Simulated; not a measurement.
A film clamped on a beam works by its effective transverse coefficient e₃₁,f, which adds the part that comes from the free strain along the normal.

The yardstick is ZnO. c-oriented films; the sign of axis 3 is chosen so that e₃₃ is positive. Field 20 V/μm.

Methods, by column: e₃₁, e₃₃, C₁₃, C₃₃: PBE, relaxed-ion tensors by finite strain, axis 3 along c; ε₃₃: PBE, linear response at fixed cell. The D3 dispersion term is added in values of the rows MoS2.

Started from generated or typed cells, with no claim that the phase is known: 6H-ZnO; 6H-BN. Runs started from generated or typed cells of the structure named: 2H-SiC; AlN; ZnO. Over 15 meV/atom above the lowest phase of their formula at hand: 6H-BN (65 meV/atom above layered BN, by r²SCAN without a dispersion term, so the binding between the layers is partly missing and the gap is uncertain). Spin–orbit coupling is left out unless named.

| crystal | e₃₁ (C/m²) | e₃₃ (C/m²) | C₁₃ (GPa) | C₃₃ (GPa) | ε₃₃ (static) |
|---|---|---|---|---|---|
| 6H-ZnO | −0.45 | 0.88 | 88 | 211 | 11.3 |
| 2H-SiC | −0.15 | 0.35 | 50 | 531 | 11.4 |
| 6H-BN | −0.47 | 1.04 | 70 | 976 | 7.09 |
| AlN (wurtzite) | −0.57 | 1.44 | 97 | 352 | 9.84 |
| AgI (wurtzite) | −0.10 | 0.16 | 20 | 39 | 7.51 |
| ZnO (wurtzite), reference | −0.56 | 1.08 | 92 | 200 | 11.6 |
| MoS2 (R3m) | 0.01 | 0.15 | 15 | 56 | 7.60 |

Definitions used: e₃₁,f = e₃₁ − e₃₃ C₁₃/C₃₃; d₃₃,f = e₃₃/C₃₃; stress = |e₃₁,f| × field; figure = e₃₁,f²/(ε₀ε₃₃) = e₃₁,f²/(0.008854 ε₃₃) in GPa.

Q: From the table, find e₃₁,f, d₃₃,f, film stress and harvesting figure for AlN.

A: 
e₃₁,f = −0.57 − 1.44 × 97/352 = −0.967 C/m²; d₃₃,f = 1000 × 1.44/352 = 4.1 pm/V; film stress: |−0.967| × 20 = 19 MPa; harvesting figure: (−0.967)²/(0.008854 × 9.84) = 11 GPa.

Q: Which order results for harvesting figure (highest first)?

A: The same steps for every row:

| crystal | e₃₁,f (C/m²) | d₃₃,f (pm/V) | film stress (MPa) | harvesting figure (GPa) |
|---|---|---|---|---|
| 6H-ZnO | −0.817 | 4.2 | 16 | 6.7 |
| 2H-SiC | −0.183 | 0.66 | 3.7 | 0.33 |
| 6H-BN | −0.545 | 1.1 | 11 | 4.7 |
| AlN (wurtzite) | −0.967 | 4.1 | 19 | 11 |
| AgI (wurtzite) | −0.182 | 4.1 | 3.6 | 0.50 |
| ZnO (wurtzite), reference | −1.057 | 5.4 | 21 | 11 |
| MoS2 (R3m) | −0.030 | 2.7 | 0.60 | 0.013 |

By harvesting figure (highest first): AlN (11 ×/÷ 1.3) ≈ ZnO (11 ×/÷ 1.31), 6H-ZnO (6.7 ×/÷ 1.31) ≈ 6H-BN (4.7 ×/÷ 1.32), AgI (0.50 ×/÷ 1.32), 2H-SiC (0.33 ×/÷ 1.31), MoS2 (0.013 ×/÷ 1.73). The ×/÷ follows from allowances picked for this note (e₃₁ 12 %, e₃₃ 12 %, C₁₃ 10 %, C₃₃ 10 %, ε₃₃ 12 %, 12 % for the model), carried to first order in the logarithm and added in quadrature; ≈ joins neighbours closer than their two factors, as logarithms, added in quadrature. On this figure 0 of 6 candidates do clearly better than the reference.

Q: How does film stress go with ε₃₃ in this set, and what is the usual reason?

A: The usual expectation is that film stress rises with ε₃₃ (soft polar modes raise the permittivity and the piezoelectric response together, so good actuators are often poor sensors). These rows show that weakly (rank correlation 0.54 over 7 rows).

Single-domain 0 K values; domain walls add much in ferroelectric films. Where several phases of a formula are at hand, those over 0.1 eV/atom above the lowest were not drawn (by r²SCAN where it compared them, else by the largest value; a layered or molecular lowest phase counts only with a dispersion term); other phases could lie lower still. Rows are perfect crystals in the structures named, stable or not; films, defects and interfaces will differ. Rows were sampled with a lean to familiar crystals, related or not, whatever their agreement with measurement; tables with many equal figures were not kept. Limits of the draw: polar uniaxial crystals, |e₃₃| over 0.1 C/m², ε₃₃ under 300; no unfamiliar magnets, and cubic perovskites only if shown or known to be stable. As a rule kept out of such tables: 4f compounds, open-shell compounds run without a Hubbard term, cells found unstable in the tests at hand, cells close to a higher symmetry, and runs set to a pressure or over 12 % in volume from the crystal's fullest run.
